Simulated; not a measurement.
**Profile along the Ba–Ba line in Ba (fcc, Cu type)**

Ba (fcc, Cu type)

```cif
data_Ba4
_chemical_formula_sum 'Ba4'
_space_group_name_H-M_alt 'Fm-3m'
_space_group_IT_number 225
_space_group_name_Hall '-F 4 2 3'
_cell_length_a 6.15538
_cell_length_b 6.15538
_cell_length_c 6.15538
_cell_angle_alpha 90.000
_cell_angle_beta 90.000
_cell_angle_gamma 90.000
loop_
_atom_site_label
_atom_site_type_symbol
_atom_site_symmetry_multiplicity
_atom_site_Wyckoff_symbol
_atom_site_fract_x
_atom_site_fract_y
_atom_site_fract_z
_atom_site_occupancy
Ba1 Ba 4 a 0.00000 0.00000 0.00000 1
```
(The calculation used a cell of 1 atom; values per cell refer to that cell.)

Fields along a shortest Ba–Ba line of a {100} plane (4.35 Å), from Ba to Ba, interpolated on the slice's grid (step about 0.2 Å). Level of theory: PBEsol (plane waves to 420 eV, PAW, scalar-relativistic). k mesh 13×13×13. Near the nuclei the fields are pseudised (PAW); where an atom keeps semicore shells as valence, they peak there. Ba was relaxed with its symmetry unable to fall. This structure of Ba comes from the Materials Project and wasn't matched to a measured cell, so whether it has been observed is unchecked; the measured ambient cells at hand have space group No. 229.

| distance from Ba (Å) | valence electron density (e/Å³) | electron localisation function |
|---|---|---|
| 0.00 | 0.20 | x |
| 0.43 | 1.02 | x |
| 0.87 | 1.10 | 0.87 |
| 1.31 | 0.24 | 0.49 |
| 1.74 | 0.06 | 0.10 |
| 2.17 | 0.04 | 0.14 |
| 2.61 | 0.06 | 0.10 |
| 3.04 | 0.24 | 0.49 |
| 3.48 | 1.10 | 0.87 |
| 3.91 | 1.02 | x |
| 4.35 | 0.20 | x |

x: too close to a nucleus for the ELF to mean much.

Density on the Ba–Ba line (4.35 Å) at its midpoint: 0.04 e/Å³. ELF at that point: 0.14.
